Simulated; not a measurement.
TiN (rock salt, space group No. 225), a = b = c = 4.172 Å, α = β = γ = 90.00°; the cell used has 2 atoms.

Relaxed with LDA.

Problem. Decompose the optical modes at the zone centre into irreducible representations, and say which are infrared and Raman allowed.

Solution. Point group m-3m: Γ_opt = T1u. Infrared: T1u. Raman: none.

Problem. Assign frequencies (DFPT, LDA (plane waves, PAW)).

Solution. T1u 551 cm⁻¹.

Space group Fm-3m (rock salt). The cell was relaxed with LDA under the symmetry of its start. The run is not spin-polarised. With an odd number of electrons in the cell and no spin polarisation, the count alone makes it a metal. As this level gives no gap, phonon frequencies hold no LO–TO term and depend on the k-mesh and smearing (Fermi–Dirac, 0.1 eV here).

Potentials: the earlier of the program's two PAW sets. The files were generated under PBE; for other functionals the program regenerates the frozen cores, and for LDA and PBEsol the local potential too.
